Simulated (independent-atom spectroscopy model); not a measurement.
**X-ray reflectivity of ZrO₂ / ZrN / AlAs / SiO₂**

Calculated: specular X-ray reflectivity by Parratt recursion with Névot-Croce roughness and Henke factors; no beam divergence or background; θ is the grazing angle of incidence, not 2θ. Photon energy 8047.8 eV; layers from the top.

| layer | density (g/cm³) | thickness (nm) | roughness of its top (nm) |
| --- | --- | --- | --- |
| ZrO₂ | 5.12 | 15.9 | 0.6 |
| ZrN | 6.51 | 11.5 | 0.19 |
| AlAs | 3.7 | 9.12 | 0.26 |
| SiO₂ | 2.2 | substrate | 0.51 |

(θ (°), log₁₀ R): (0.080, -0.01), (0.110, -0.01), (0.140, -0.02), (0.170, -0.02), (0.200, -0.03), (0.230, -0.04), (0.260, -0.05), (0.290, -0.08), (0.320, -0.19), (0.350, -1.15), (0.380, -0.99), (0.410, -0.83), (0.440, -1.21), (0.470, -2.52), (0.500, -1.81), (0.530, -1.73), (0.560, -2.46), (0.590, -2.58), (0.620, -1.92), (0.650, -1.91), (0.680, -2.27), (0.710, -3.07), (0.740, -3.37), (0.770, -2.91), (0.800, -2.75), (0.830, -2.83), (0.860, -3.26), (0.890, -3.40), (0.920, -2.90), (0.950, -2.78), (0.980, -3.05), (1.010, -4.06), (1.040, -3.72), (1.070, -3.18), (1.100, -3.18), (1.130, -3.51), (1.160, -4.07), (1.190, -4.04), (1.220, -3.83), (1.250, -3.82)

The reflectivity stays below one half from 0.35° on. Away from its ends the grid shows 7 minima deeper than 0.02 in log₁₀ R, and log₁₀ R is -3.8 at 1.25°.
